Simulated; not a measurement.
Level of theory: DFT PBE, scalar-relativistic, plane waves, PAW. All cells share a 420 eV cutoff and Γ-centred k meshes spaced at most about 0.3 Å⁻¹ (about 0.25 or finer for metals, 2π included). Spin is collinear.

All energies are static (0 K, no zero-point motion).

Two forms of Co4W were relaxed alike.

A. (parallel moments up to 1.3 μB, small opposite ones on other atoms)

```
CELL_PARAMETERS angstrom
2.04080 1.17825 4.12646
-2.04080 1.17825 4.12646
0.00000 -2.35651 4.12646
ATOMIC_POSITIONS crystal
Co 0.59746 0.59746 0.59746
Co 0.19941 0.19941 0.19941
Co 0.80059 0.80059 0.80059
Co 0.40254 0.40254 0.40254
W 0.00000 0.00000 0.00000
```

B. (opposed moments near 1.4 μB on the magnetic atoms, averaged by element; signs in the order of the file + + + + − − − − 0 0)

```
CELL_PARAMETERS angstrom
2.62267 0.00000 0.00000
-1.31133 2.27130 0.00000
0.00000 0.00000 20.32267
ATOMIC_POSITIONS crystal
Co 0.33333 0.66667 0.95263
Co 0.33333 0.66667 0.14420
Co 0.66667 0.33333 0.85580
Co 0.66667 0.33333 0.04737
Co 0.33333 0.66667 0.35580
Co 0.33333 0.66667 0.54737
Co 0.66667 0.33333 0.45263
Co 0.66667 0.33333 0.64420
W 0.33333 0.66667 0.75000
W 0.66667 0.33333 0.25000
```

Task: Which would you expect to be lower, and how large is the difference?

Result: A is lower, by 17 meV/atom. A has Co and W ordered on bcc sites, space group R-3m (No. 166), 11.9 Å³/atom and no gap on its mesh; B has Co and W ordered on hcp sites, space group P6_3/mmc (No. 194), 12.1 Å³/atom and no gap. Counting all near atoms (those within 1.25 times the shortest distance at each site; a plus sign parts nearer from farther groups), A has Co 8+6, W 8+6 and B has Co 12, W 12. Their magnetic states differ too, which can make part of the margin. Even the lower one lies +0.17 eV/atom against the reference forms of the elements (uncorrected), so neither is stable at this level. In A, Co on its first site is surrounded by 5 Co at 2.41–2.51 Å, 3 W at 2.51 Å and 6 Co at 2.86–2.91 Å; Co on its second site has 1 W at 2.47 Å, 7 Co at 2.49–2.51 Å, 3 Co at 2.86 Å and 3 W at 2.88 Å; around W lie 8 Co at 2.47–2.51 Å and 6 Co at 2.88 Å. In B, around Co on its first site lie 12 Co at 2.45–2.62 Å; Co on its second site is surrounded by 9 Co at 2.48–2.62 Å and 3 W at 2.63 Å; W has 6 W at 2.62 Å and 6 Co at 2.63 Å. Both come from invented guesses.

The k mesh leaves some 4 meV/atom of noise in the energy of each metallic cell. Spin–orbit coupling, which can matter for W, is left out. Another magnetic order may lie lower. Cells relaxed within their symmetry can be saddle points.
